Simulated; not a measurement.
SiO2:
```yaml
crystal:
  lattice:
    - [0.00000, 3.73036, 3.73036]
    - [3.73036, 0.00000, 3.73036]
    - [3.73036, 3.73036, 0.00000]
  atoms:
    - { symbol: Si, position: [0.75000, 0.75000, 0.75000] }
    - { symbol: Si, position: [0.50000, 0.50000, 0.50000] }
    - { symbol: O, position: [0.62500, 0.62500, 0.12500] }
    - { symbol: O, position: [0.62500, 0.12500, 0.62500] }
    - { symbol: O, position: [0.62500, 0.62500, 0.62500] }
    - { symbol: O, position: [0.12500, 0.62500, 0.62500] }
```

Relaxed with PBE. Special points in fractions of this cell's reciprocal vectors: Γ (0.000, 0.000, 0.000); X (0.500, 0.000, 0.500); U (0.625, 0.250, 0.625); K (0.375, 0.375, 0.750); L (0.500, 0.500, 0.500); W (0.500, 0.250, 0.750).

Question: List the band energies nearest the valence-band maximum at these points for plane-wave PAW PBE.

Answer: In eV from the valence-band maximum; about four levels below and three above (degenerate sets whole), none deeper than 8.9 eV; points with the same levels are listed once.

```csv
k,below,above
Γ,-2.01 -2.01 -2.01 -0.01 -0.01 -0.01,5.37 8.54 8.63 8.63 8.63
X,-1.38 -1.38 -0.64 -0.64,8.24 8.24 10.30 10.30
U,-1.55 -1.18 -1.09 -0.48,8.47 8.56 8.87
L,-1.94 -1.94 -0.96 -0.96 0.00,7.46 8.08 8.55
W,-1.39 -1.39 -0.78 -0.78,8.69 8.69 9.20 9.20
```

Space group Fd-3m. This is a known high-temperature phase of the composition, computed here at zero pressure and temperature. The PBE relaxation kept the symmetry of its start. At this level the phase is dynamically unstable (imaginary phonons).

Potentials: the later of the program's two PAW sets.
